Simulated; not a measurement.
GaAs (wurtzite, space group No. 186) is relaxed with the unnamed program at the LDA level (PAW). What lattice parameters of the conventional cell result?

a = 3.948 Å, c = 6.510 Å.

Give the free coordinates with the occupied sites.

In one choice of origin and axes:

```json
[
 {"atom": "Ga", "site": "2b", "symmetry": "3m.", "x": "0.3333", "y": "0.6667", "z": "0.0001"},
 {"atom": "As", "site": "2b", "symmetry": "3m.", "x": "0.3333", "y": "0.6667", "z": "0.3739"}
]
```

Is it a metal or does it have a gap at this level?

A gap of 0.50 eV, direct.

Space group P6_3mc (wurtzite). The workflow started from a Materials Project entry (that database holds measured and hypothetical structures alike); the Crystallography Open Database copy checked does not list it. It is not the phase usual at ambient conditions (space group No. 216). The LDA relaxation kept the symmetry of its start; phonons on a q-mesh show no instability. Spin–orbit coupling is left out wherever it is not named.

Potentials: the later of the program's two PAW sets.
